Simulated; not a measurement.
ZnCr₂S₄ (spinel, Fd-3m) at seven volumes, PBEsol in a plane-wave PAW code, atoms relaxed at each in a fixed cubic cell. One row is withheld.

```tsv
V (Å³/atom)	P (GPa)
15.668	11.28
16.185	?
16.701	3.16
17.218	0.00
17.734	-2.72
18.251	-5.04
18.767	-7.00
```

Question: Fit the shown pressures and predict the withheld one.

Answer: P = (3/2)B₀(x^(7/2) − x^(5/2))[1 + (3/4)(B′ − 4)(x − 1)] with x = (V₀/V)^(2/3). Least squares on the six rows gives V₀ = 17.216 Å³/atom, B₀ = 97.7 GPa, B′ = 4.30. At V = 16.185, x = 1.0420 and P = 6.89 GPa. The run itself gave 6.96 GPa.

The workflow started from an entry of the Crystallography Open Database (COD). Its standing as an ambient phase is unchecked. The cell was relaxed with PBEsol under the symmetry of its start; its stability against distortions is not shown here. Magnetic state: ferromagnetic, chosen from 2 collinear starts compared on coarse meshes (ties went to the first, and starts can fall back to one state), not a proven ground state. No Hubbard U is applied.

Potentials: the later of the program's two PAW sets.
